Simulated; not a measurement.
Zr₄In₅Co₂:
```
Zr4In5Co2
1.0
    7.50792     0.00000     0.00000
    0.00000     3.28678     0.00000
   -0.75466     0.00000     9.01188
Zr In Co
4 5 2
Direct
  0.20033   0.50000   0.44019
  0.79967   0.50000   0.55981
  0.81732   0.50000   0.15917
  0.18268   0.50000   0.84083
  0.45971   0.00000   0.66775
  0.54029   0.00000   0.33225
  0.84245   0.00000   0.85792
  0.15755   0.00000   0.14208
  0.50000   0.00000   0.00000
  0.92260   0.00000   0.36626
  0.07740   0.00000   0.63374
```

This is the r²SCAN-relaxed structure.

Task: All from the unnamed program at the r²SCAN level (PAW), unless another level is named. Estimate the density of states at the Fermi level.

Result: 0.46 states/eV per atom (mean over ±0.08 eV).

Task: What about the formation energy from the elements (no fitted shifts)?

Result: -0.40 eV/atom.

Space group P2/m. The workflow started from a Materials Project entry (that database holds measured and hypothetical structures alike); the Crystallography Open Database copy checked does not list it. Whether it is the stable phase at ambient conditions was not checked. Symmetry was held in the r²SCAN relaxation; its stability against distortions is not shown here. The run is not spin-polarised. The references are the lowest solids computed at this level, not always the standard phases. Scalar-relativistic: spin–orbit coupling is off unless named, which matters more the heavier the elements.

Potentials: the later of the program's two PAW sets.
